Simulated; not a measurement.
YOF:
Space group R-3m, hexagonal axes (No. 166); a = b = 3.7742 Å, c = 18.8191 Å, α = β = 90.00°, γ = 120.00°

| atom | site | symmetry | x | y | z |
|---|---|---|---|---|---|
| Y | 6c | 3m | 0.0000 | 0.0000 | 0.2587 |
| O | 6c | 3m | 0.0000 | 0.0000 | 0.3785 |
| F | 6c | 3m | 0.0000 | 0.0000 | 0.1302 |
(The calculation used a cell of 6 atoms; values per cell refer to that cell.)

Relaxed at zero pressure with plane-wave PAW PBEsol.

**Question.** The volume is lowered by 3 % and shape and atoms relax at that volume. What pressure results, and how do the axes share the change?

**Answer.** 4.7 GPa; a -0.9 %, b -0.9 %, c -1.2 %; the energy rises by 6 meV/atom.

**Question.** The gap sampled on the k-mesh is 4.96 eV before. And after?

**Answer.** 5.01 eV.

**Question.** Give the new structure.

**Answer.** 
Space group R-3m, hexagonal axes (No. 166); a = b = 3.7394 Å, c = 18.5964 Å, α = β = 90.00°, γ = 120.00°

```tsv
atom	site	symmetry	x	y	z
Y	6c	3m	0.0000	0.0000	0.2583
O	6c	3m	0.0000	0.0000	0.3788
F	6c	3m	0.0000	0.0000	0.1304
```

The phase is kept; no other phase was compared at this pressure.

The first step of the workflow began from a Materials Project structure, measured or hypothetical; the Crystallography Open Database files this formula in space group No. 166, but the cells were not matched. Whether it is the stable phase at ambient conditions was not checked. The cell was relaxed with PBEsol under the symmetry of its start; whether a distortion lowers the energy is not shown. The run is not spin-polarised. Spin–orbit coupling is left out wherever it is not named.

Potentials: the earlier of the program's two PAW sets. The files were generated under PBE; for other functionals the program regenerates the frozen cores, and for LDA and PBEsol the local potential too.
